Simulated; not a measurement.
Crystals of one structure type (zinc blende) and one family of elements, relaxed and computed with plane-wave PAW PBEsol.

| crystal | V (Å³/atom) | K_Hill (GPa) |
|---|---|---|
| BN | 5.86 | 385 |
| AlN | 10.49 | ? |
| GaN | 11.38 | 188 |
| BAs | 13.55 | 140 |
| AlP | 20.46 | 86.9 |
| AlAs | 22.84 | 72.3 |
| InP | 25.39 | 66.9 |

### Question
Fit a straight line to ln K against ln V and predict the withheld value.

### Answer
Least squares on the 6 shown rows: ln K = -1.22 × ln V + (8.138), with a scatter of 3 %. For AlN this gives 195. The run itself gave 200, within the scatter.

All cells were relaxed under the symmetry of their starts (and spin orders); stability against distortions was not tested throughout. Scalar-relativistic: spin–orbit coupling is off unless named, which matters more the heavier the elements.

Potentials: the later of the program's two PAW sets.
